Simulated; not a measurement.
Cr2OSSe:
```
Cr2OSSe
1.0
    3.86606     0.00000     0.00000
    0.00000     3.86606     0.00000
    0.00000     0.00000    33.00000
O Cr Se S
1 2 1 1
Direct
  0.00000   0.00000   0.50926
  0.00000   0.50000   0.50287
  0.50000   0.00000   0.50287
  0.50000   0.50000   0.45145
  0.50000   0.50000   0.54855
```
The run is spin-polarised.
The layer is periodic in x and y and isolated along z.

Relaxed with PBE.

### Question
All from DFT-PBE with PAW potentials, unless another level is named. Give the magnetic order.

### Answer
antiferromagnetic.

Space group P4mm (V2Se2O-type). The layer was typed in or built on a layer type; whether it exists free-standing was not checked. The PBE relaxation kept the symmetry of its start, as lowered by the spin order; whether a distortion lowers the energy is not shown. The final state is antiferromagnetic, chosen from 5 collinear starts compared on coarse meshes (ties went to the first, and starts can fall back to one state), not a proven ground state. No Hubbard U is applied.

Potentials: the later of the program's two PAW sets.
